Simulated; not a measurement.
CsCuF₄ in space group I4/mcm (No. 140; Cs on 4a, Cu on 4d, F on 16l) under volume change, DFT-r²SCAN with PAW potentials, shape and atoms relaxed at each volume.

| V (Å³/atom) | E − E(relaxed) (meV/atom) | P (GPa) | gap on the k-mesh (eV) |
|---|---|---|---|
| 17.887 | 8.2 | 1.60 | 2.04 |
| 18.477 | ? | ? | ? |
| 19.067 | 0.8 | 0.46 | 2.06 |
| 19.656 | 0.0 | 0.00 | 2.07 |
| 20.246 | 0.8 | -0.40 | 2.09 |
| 20.836 | ? | ? | ? |
| 21.425 | 6.3 | -1.06 | 2.12 |

Problem. Some entries are withheld; supply them.

Solution. 
- 20.836, E − E(relaxed) (meV/atom): 2.9
- 20.836, P (GPa): -0.75
- 20.836, gap on the k-mesh (eV): 2.10
- 18.477, E − E(relaxed) (meV/atom): 3.5
- 18.477, P (GPa): 0.99
- 18.477, gap on the k-mesh (eV): 2.05

Problem. What does a third-order Birch–Murnaghan fit give for V₀, B₀ and B′?

Solution. V₀ = 19.66 Å³/atom, B₀ = 14.3 GPa, B′ = 3.6.

Problem. How does the gap respond to pressure near equilibrium?

Solution. dE_g/d ln V ≈ 0.5 eV, so dE_g/dP = −(dE_g/d ln V)/B₀ ≈ -32 meV/GPa (for the gap sampled on this mesh).

The first step of the workflow began from a Materials Project structure, measured or hypothetical; the Crystallography Open Database copy checked does not list it. Its standing as an ambient phase is unchecked. Symmetry was held in the r²SCAN relaxation; whether a distortion lowers the energy is not shown. No spin polarisation was allowed. No Hubbard U is applied. Spin–orbit coupling is left out wherever it is not named.

Potentials: the later of the program's two PAW sets.
